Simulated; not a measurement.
CaCd2P2:
```xyz
5
Lattice="4.2469 0.0000 0.0000 -2.1235 3.6780 0.0000 0.0000 0.0000 6.9275" Properties=species:S:1:pos:R:3 pbc="T T T"
Ca     0.0000     0.0000     0.0000
Cd     0.0000     2.4520     4.4217
Cd     2.1235     1.2260     2.5058
P      2.1235     1.2260     5.2736
P      0.0000     2.4520     1.6539
```

Relaxed with PBEsol. Independent-particle spectrum: no excitons, no local fields, no scissors shift; 0.1 eV broadening; ε₁ of the summed bands alone.

Q: Tabulate the dielectric function from PBEsol (plane waves, PAW).

A: 

```tsv
E (eV)	ε₁ xx	ε₂ xx	ε₁ zz	ε₂ zz
0.0	12.73	0.00	12.86	0.00
0.4	12.99	0.00	13.11	0.00
0.8	14.14	0.07	14.07	0.00
1.2	15.28	1.70	15.70	1.71
1.6	15.91	3.48	16.20	3.14
2.0	16.78	4.50	18.02	4.14
2.4	20.50	8.71	26.17	11.06
2.8	13.61	17.05	14.41	22.20
3.2	13.21	16.38	5.24	22.16
3.6	3.83	24.22	1.51	15.64
4.0	-2.72	16.09	0.87	13.17
4.4	-1.40	13.53	-0.26	12.92
4.8	-3.66	11.68	-3.10	11.11
5.2	-4.76	9.24	-3.60	9.04
5.6	-4.38	6.95	-4.37	7.63
6.0	-4.27	5.97	-3.96	6.37
6.4	-3.98	4.37	-4.52	5.09
6.8	-3.30	3.31	-3.98	3.20
7.2	-2.58	2.90	-3.32	2.41
7.6	-2.45	2.55	-2.50	1.71
8.0	-1.74	2.44	-1.36	1.77
8.4	-2.13	2.00	-1.69	2.09
8.8	-1.68	1.46	-1.59	1.59
9.2	-1.28	1.21	-1.23	1.12
9.6	-0.86	1.10	-0.78	0.96
10.0	-0.40	1.27	-0.33	1.15
10.4	-0.59	1.54	-0.25	1.38
10.8	-0.66	1.51	-0.32	1.63
11.2	-0.89	1.19	-0.61	1.44
11.6	-0.57	0.92	-0.59	1.14
12.0	-0.48	0.88	-0.52	1.02
```

Q: From ε at 2.8 eV (xx: 13.61 + 17.05i), find n, k, the normal reflectivity and the absorption coefficient.

A: n = 4.21, k = 2.027, R = 46 %, α = 2kE/ħc = 580000 cm⁻¹.

With all bands, ε∞ without local fields is 12.9 (xx = yy), 13.0 (zz). DFPT, with local fields, gives 12.1 (xx = yy), 11.7 (zz).

Space group P-3m1. The first step of the workflow began from a Materials Project structure, measured or hypothetical; the Crystallography Open Database files this formula in space group No. 164, but the cells were not matched. Its standing as an ambient phase is unchecked. Symmetry was held in the PBEsol relaxation; its stability against distortions is not shown here. Spin–orbit coupling is left out wherever it is not named.

Potentials: the later of the program's two PAW sets.
